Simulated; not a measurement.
Total density of states per atom from DFT-r²SCAN+D4 with PAW potentials, in 0.25 eV bins, energy from the Fermi level:

```
E (eV) | states/eV/atom
    -5.70 |  0.00
    -5.45 | # 0.08
    -5.20 | ### 0.26
    -4.95 | ######## 0.75
    -4.70 | ########## 0.96
    -4.45 | ############ 1.10
    -4.20 | ######### 0.84
    -3.95 | ######## 0.77
    -3.70 | ### 0.31
    -3.45 | ######## 0.73
    -3.20 | ################### 1.77
    -2.95 | #################### 1.85
    -2.70 | ##################### 1.90
    -2.45 | ############################ 2.61
    -2.20 | #################### 1.82
    -1.95 | ############################## 2.77
    -1.70 | ###### 0.56
    -1.45 | ###### 0.55
    -1.20 | ###### 0.52
    -0.95 | ###### 0.57
    -0.70 | ######### 0.79
    -0.45 | ####### 0.64
    -0.20 | ################# 1.59
     0.05 | ######### 0.81
     0.30 | ######## 0.78
     0.55 | ############### 1.34
     0.80 | ############ 1.10
     1.05 | ########### 1.03
     1.30 | ######## 0.74
     1.55 | ############## 1.29
     1.80 | ######### 0.84
     2.05 | ################ 1.48
     2.30 | ######################### 2.34
     2.55 | ########################### 2.48
     2.80 | ################# 1.59
     3.05 | ################# 1.54
     3.30 | ######### 0.87
     3.55 | ###### 0.52
     3.80 | ##### 0.43
```

**Question.** Which of these materials gives this?
A. Mo2N3, prismatic M2X3-type layer
B. Mo2ZrC2O2, ordered double-metal MXene-type layer
C. Mo2Cl2N, M2XT2 MXene (hcp sites)-type layer
D. Mo, buckled honeycomb layer

**Answer.** D, Mo, buckled honeycomb layer

Space group P-3m1 (buckled honeycomb). The layer was typed in or built on a layer type; whether it exists free-standing was not checked. Symmetry was held in the r²SCAN+D4 relaxation; whether a distortion lowers the energy is not shown. The workflow began spin-polarised and lost its moments. The pairwise dispersion correction was not fitted to metals. Scalar-relativistic: spin–orbit coupling is off unless named, which matters more the heavier the elements.

Potentials: the later of the program's two PAW sets.
